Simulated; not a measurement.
InMo2N in space group P6_3/mmc (No. 194; In on 2d, Mo on 4f, N on 2a), DFT-PBEsol with PAW potentials, all energies at zero smearing, with the estimated change up to a 700 eV cutoff added, with one set of potentials and settings (totals compare only within such a set). Cell of 8 atoms (2 In, 4 Mo, 2 N): -31398.968 eV.

```
element              reference phase  E (eV/atom)
-------  ---------------------------  -----------
In       I4/mmm, 1 atoms in the cell   -5525.4724
Mo        Im-3m, 1 atoms in the cell   -4897.5018
N          Pa-3, 8 atoms in the cell    -378.4910
```

Formation energy per atom, worked out: (-31398.968 − 2×(-5525.4724) − 4×(-4897.5018) − 2×(-378.4910))/8 = -0.129 eV/atom (-12 kJ per mol of atoms), at 0 K, without zero-point energy or fitted corrections.

The start of the workflow was typed in or built on a structure type; neither database checked (COD, Materials Project) lists it. Whether it is the stable phase at ambient conditions was not checked. The PBEsol relaxation kept the symmetry of its start. At this level the phase is mechanically unstable. The workflow began spin-polarised and lost its moments. The references are the lowest solids computed at this level, not always the standard phases (solids in place of the gases).

Potentials: the earlier of the program's two PAW sets. The files were generated under PBE; for other functionals the program regenerates the frozen cores, and for LDA and PBEsol the local potential too.
